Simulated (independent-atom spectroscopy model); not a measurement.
# Data sheet for Rb₃HSe₂O₈ from an independent-atom model

Density 3.498 g/cm³ (from a DFT-relaxed cell); formula mass 543 g/mol; mass fractions Rb 47.2 %, H 0.2 %, Se 29.1 %, O 23.6 %.

**Electron backscattering and penetration.** Monte Carlo simulation with 6000 electron tracks, free-atom Dirac elastic cross sections and the Joy-Luo stopping power; no straggling, secondaries or channelling.

Beam tilt 0° from the normal.

| beam (keV) | backscatter coefficient | mean exit energy / beam energy | depth holding 99 % of tracks (nm) | median deposition depth (nm) | radius holding 90 % of exits (nm) |
| --- | --- | --- | --- | --- | --- |
| 3 | 0.27 | 0.68 | 130 | 41 | 64 |
| 30 | 0.28 | 0.68 | 5200 | 1700 | 3000 |
| 50 | 0.28 | 0.67 | 12000 | 3900 | 7300 |

**Microprobe k-ratios.** Simulated microprobe data: single-scattering Monte Carlo (8000 tracks, Dirac elastic cross sections, Joy-Luo stopping), k-ratios against notional pure-element standards, absorption on the way out, no fluorescence or Coster-Kronig feeding. H to Be give no line. Absorption of lines under 1 keV comes from tables that are poor there, so their k-ratios are uncertain by tens of per cent; lines near an edge of the matrix are ill-defined too.

Beam 5 keV at normal incidence, take-off angle 52.5°.

```
 line  mass share (%)  k-ratio  k / mass fraction  escaping fraction  mean depth (nm)
Rb Lα            47.2    0.400               0.85               0.94               71
Se Lα            29.1    0.255               0.88               0.95               76
 O Kα            23.6    0.240               1.02               0.73               88
```

Of two timed runs behind this (inputs of 28 atoms), the shorter took 0.48 s of wall time and the longer 2.6 s, on one thread of Intel Xeon at 2.6 GHz (Ice Lake). The hosts were shared with other jobs, which can slow a run.
